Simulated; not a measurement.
Ca₃SnO (anti-perovskite, Pm-3m), DFT-r²SCAN with PAW potentials, all energies at zero smearing, with the estimated change up to a 700 eV cutoff added, with one set of potentials and settings (totals compare only within such a set). Cell of 5 atoms (3 Ca, 1 Sn, 1 O): -12078.678 eV.

```
element                            reference phase  E (eV/atom)
-------  -----------------------------------------  -----------
Ca                      Fm-3m, 1 atoms in the cell   -1821.6752
Sn                      Fd-3m, 2 atoms in the cell   -6038.6401
O        C2/m, 4 atoms in the cell, spin-polarised    -566.0281
```

Formation energy per atom, worked out: (-12078.678 − 3×(-1821.6752) − 1×(-6038.6401) − 1×(-566.0281))/5 = -1.797 eV/atom (-173 kJ per mol of atoms), at 0 K, without zero-point energy or fitted corrections.

The workflow started from a Materials Project entry (that database holds measured and hypothetical structures alike); the Crystallography Open Database files this formula in space group No. 221, but the cells were not matched. Its standing as an ambient phase is unchecked. Symmetry was held in the r²SCAN relaxation; whether a distortion lowers the energy is not shown. The references are the lowest solids computed at this level, not always the standard phases (solids in place of the gases). Spin–orbit coupling is left out wherever it is not named.

Potentials: the later of the program's two PAW sets.
